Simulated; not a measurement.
Given:

LaCoN$_{3}$:
Space group C2/m (No. 12); a = 10.707 Å, b = 4.046 Å, c = 7.447 Å, α = 90.00°, β = 103.07°, γ = 90.00°

```tsv
atom	site	symmetry	x	y	z
La	4i	m	0.1645	0.0000	0.7996
Co	4i	m	0.0413	0.5000	0.1544
N	4i	m	0.3669	0.0000	0.0265
N	4i	m	0.1057	0.5000	0.3793
N	4i	m	0.3506	0.0000	0.4617
```
(The calculation used a cell of 10 atoms; values per cell refer to that cell.)

This is the r²SCAN-relaxed structure.

Task: All from plane-wave PAW r²SCAN, unless another level is named. Predict the smallest direct gap on the standard path.

Result: 0.70 eV.

Task: Next, the band gap?

Result: 0.68 eV (indirect).

Task: Predict the formation energy from the elements (no fitted shifts).

Result: -0.60 eV/atom.

The first step of the workflow began from a Materials Project structure, measured or hypothetical; the Crystallography Open Database copy checked does not list it. Whether it is the stable phase at ambient conditions was not checked. The cell was relaxed with r²SCAN under the symmetry of its start; its stability against distortions is not shown here. The run is not spin-polarised. The references are the lowest solids computed at this level, not always the standard phases (solids in place of the gases). Spin–orbit coupling is left out wherever it is not named.

Potentials: the later of the program's two PAW sets.
